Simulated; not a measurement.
Data sheet: AlB2 (DFT)

AlB2:
```
CELL_PARAMETERS angstrom
      2.99502     0.00000     0.00000
     -1.49751     2.59376     0.00000
      0.00000     0.00000     3.26113
ATOMIC_POSITIONS crystal
  Al 0.00000 0.00000 0.00000
  B  0.66667 0.33333 0.50000
  B  0.33333 0.66667 0.50000
```

Space group P6/mmm (No. 191); conventional cell a = b = 2.9950 Å, c = 3.2611 Å, α = β = 90.00°, γ = 120.00°.

Method: r²SCAN (plane waves, PAW). Structure relaxed to zero pressure with the same functional. Other levels are named where they apply.

Cell and energy:

| Property | Value |
|---|---|
| Volume per atom | 8.44 Å³ |
| Density | 3.19 g/cm³ |
| Formation energy from the elements (no fitted shifts) | -0.046 eV/atom |

Electronic structure:

| Item | Value |
|---|---|
| Electronic character | metallic (no gap) |
| Density of states at the Fermi level | 0.12 states/eV per atom (mean over ±0.08 eV) |

Mechanics:

| Property | Value |
|---|---|
| Bulk modulus (Birch–Murnaghan fit) | 184 GPa |
| Pressure derivative B′ | 4.1 |
| Elastic constants (relaxed ions, GPa) | C11 = 590, C12 = 95.1, C13 = 4.4, C33 = 408, C44 = 44.0 |
| Mechanical stability | stable (all eigenvalues of C positive) |
| Hill bulk and shear moduli | 194 and 126 GPa |
| Young's modulus | 311 GPa |
| Poisson's ratio | 0.23 |
| Debye temperature from the elastic constants | 1020 K |

Phonons:

| Item | Value |
|---|---|
| Highest zone-centre frequency | 987 cm^-1 |
| Zone-centre stability | no imaginary mode at Γ |

Charges:

| Item | Value |
|---|---|
| Bader charges | Al +2.32, B -1.16 e |

The cell was relaxed with r²SCAN under the symmetry of its start. As this level gives no gap, shear constants depend on the k-mesh and smearing (Fermi–Dirac, 0.1 eV here). As this level gives no gap, phonon frequencies hold no LO–TO term and depend on the k-mesh and smearing (Fermi–Dirac, 0.1 eV here). On the denser mesh and wider smearing of the elastic run this cell carries a stress of 0.8 GPa. The references are the lowest solids computed at this level, not always the standard phases.

Potentials: the earlier of the program's two PAW sets. The files were generated under PBE; for other functionals the program regenerates the frozen cores, and for LDA and PBEsol the local potential too.
